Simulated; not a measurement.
Input file:

```yaml
crystal:
  lattice:
    - [5.23578113, 0.0, 0.0]
    - [0.0, 5.23578113, 0.0]
    - [0.0, 0.0, 5.23578113]
  atoms:
    - { symbol: K, position: [0.5, 0.5, 0.5] }
    - { symbol: Os, position: [0.0, 0.0, 0.0], spin: 1.19 }
    - { symbol: Cl, position: [0.5, 0.0, 0.0] }
    - { symbol: Cl, position: [0.0, 0.0, 0.5] }
    - { symbol: Cl, position: [0.0, 0.5, 0.0] }
basis:
  ecutwfc: 420
kpoints:
  mp_grid: { grid: [8, 8, 8] }
hamiltonian:
  xc: pbesol
scf:
  occupations: { method: gaussian, width: 0.1 }
output:
  forces: true
  stress: true
  eigenvalues: true
  populations: true
magnetization:
  spin_polarized: true
```

Run as
```bash
dft run input.yaml --threads 1 --pin off --max-ram 1331MiB --backend cpu --events-out ev --progress --plain --runs-dir out
```

Level of theory: DFT PBEsol, scalar-relativistic, plane waves, PAW.

From the run's log, abridged (final results; tables in files aren't shown):

```
SCF 1 converged in 10 iterations: F = -15951.003797 eV  dr2 = 6.41e-8
SCF converged after 10 iterations
Magnetization: 2.1396 μB (24.0698 up, 21.9302 down)
Absolute magnetization: 2.1724 μB (∫|ρ↑−ρ↓|, with the PAW one-centre terms)
Spin contamination: 0.0097 ħ² per cell (⟨S²⟩ above its minimum at these occupations)
Per-site moments (μB) at R_I (Å): [(0.00123424, 1.52718074), (1.56515619, 1.07987985), (0.05903045, 1.07987985), (0.05903045, 1.07987985), (0.05903045, 1.07987985)]
Free energy (F): -15951.003797 eV
Harris-Foulkes:  -15951.003797 eV  (|F-HF|=1.62e-7)
Internal energy: -15950.979116 eV  (E = F + TS)
E sigma→0 (E₀):  -15950.991456 eV
Entropy (-TS):   -0.024681 eV (-4.936 meV/atom)
Fermi energy:    4.984872 eV
--- Per-component energies (eV) ---
  E_band       = -533.138307
  E_kinetic    = 1294.342525
  E_local      = -3580.771264  (includes V_loc(G=0)·N_el)
  E_nonlocal   = 100.075471
  E_hartree    = 1344.705048
  E_xc         = -710.165660
  E_vxc        = -802.888200  (∫ρ·V_xc dr)
  E_paw        = -11566.831699  (= ΣΔE_a)
  E_vpaw       = -233.312145  (= ΣTr[D̂ρ^β])
  E_aug_tail   = 0.000213  (compensation charges beyond the density's cutoff)
  E_ewald      = -2832.924864
  E_core_change = 0.591114  (= ΣΔE_core)
  E_smearing   = -0.024681  (= −TS)
--- Forces (eV/Å), atoms counted from 1 ---
  atom   1  K      0.00000000     0.00000000     0.00000000
  atom   2  Os     0.00000000     0.00000000     0.00000000
  atom   3  Cl     0.00000000     0.00000000     0.00000000
  atom   4  Cl     0.00000000     0.00000000     0.00000000
  atom   5  Cl     0.00000000     0.00000000     0.00000000
--- Stress (GPa, compression-positive) ---
       -7.597271       0.000000       0.000000
        0.000000      -7.597271       0.000000
        0.000000       0.000000      -7.597271
  P = ⅓ Tr σ = -7.5973 GPa (-75.973 kbar)
--- Band table (eV; the first three rows and the last of 70) ---
  k-point 0 ↑: bands = ["-81.1834", "-40.7141", "-40.7141", "-40.7141", "-25.4694", "-11.0641", "-10.5169", "-10.5169", "-8.9922", "-8.9922", "-8.9922", "-0.0703", "-0.0703", "-0.0703", "1.6782", "1.6782", "1.6782", "1.8357", "1.8357", "1.8357", "3.0249", "3.0249", "3.0249", "3.6272", "3.6272", "5.1104", "7.6842", "9.5802", "9.5802"]
  k-point 1 ↑: bands = ["-81.1834", "-40.7142", "-40.7141", "-40.7141", "-25.4693", "-11.0431", "-10.5224", "-10.5162", "-8.9919", "-8.9919", "-8.9888", "-0.2633", "-0.0503", "-0.0503", "1.5542", "1.5542", "1.5733", "1.6547", "1.7902", "1.7902", "3.0272", "3.2218", "3.2218", "3.6276", "3.9142", "5.4794", "7.8422", "9.6571", "9.7200"]
  k-point 2 ↑: bands = ["-81.1834", "-40.7143", "-40.7141", "-40.7141", "-25.4692", "-10.9903", "-10.5366", "-10.5146", "-8.9911", "-8.9911", "-8.9808", "-0.7047", "0.0061", "0.0061", "1.2424", "1.2617", "1.2617", "1.5993", "1.7671", "1.7671", "3.0328", "3.6004", "3.6004", "3.6285", "4.1647", "6.5993", "8.2820", "9.8327", "10.0892"]
  k-point 34 ↓: bands = ["-80.3643", "-39.6697", "-39.6697", "-39.6697", "-25.4680", "-10.4772", "-10.4772", "-10.4772", "-9.0020", "-9.0020", "-9.0020", "-1.9611", "-0.3649", "-0.3649", "0.2691", "0.2691", "0.2691", "2.3546", "2.3546", "2.3546", "5.4653", "5.4653", "5.4653", "7.9632", "7.9632", "8.9656", "9.4757", "9.4757", "9.4757"]
--- Löwdin populations: 5 sites ---
  site symbol q [e]    m [muB]
     0      K      8.2362     0.0067
     1     Os     15.3978     1.9041
     2     Cl      7.3864     0.0695
     3     Cl      7.3864     0.0695
     4     Cl      7.3864     0.0695
  spilling = 0.004497 (of n_electrons = 46.000000)
```

The calculation finished and met its thresholds.

Spin-orbit coupling is left out, which matters for the bands of heavy elements.

Cost: the PBEsol single point behind this (5 atoms in its input) took 26 s of wall time on one thread (processor not recorded). The program was a development build.
